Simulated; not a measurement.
Values for one crystal, relaxed and computed with DFT-r²SCAN with PAW potentials; other levels are named.

Volume per atom: 14.19 Å³
Electronic character: metallic (no gap)
Density of states at the Fermi level: 0.83 states/eV per atom (mean over ±0.08 eV)
Formation energy from the elements (no fitted shifts): 0.14 eV/atom

**Question.** Pick the material that matches.
A. CoPtW, P3m1 (Co on 1a, Pt on 1b, W on 1c)
B. RuW, rock salt
C. ScPt3, Cu3Au type
D. HfPt3, P6_3/mmc (Hf on 2a, Hf on 2c, Pt on 6g, Pt on 6h)

**Answer.** A, CoPtW, P3m1 (Co on 1a, Pt on 1b, W on 1c)

The start of the workflow was typed in or built on a structure type; neither database checked (COD, Materials Project) lists it. Its standing as an ambient phase is unchecked. The r²SCAN relaxation kept the symmetry of its start; whether a distortion lowers the energy is not shown. Magnetic state: ferromagnetic, the only order run, not a proven ground state. Other orbital occupations within this spin state were not tried. The references are the lowest solids computed at this level, not always the standard phases. Spin–orbit coupling is left out wherever it is not named.

Potentials: the later of the program's two PAW sets.
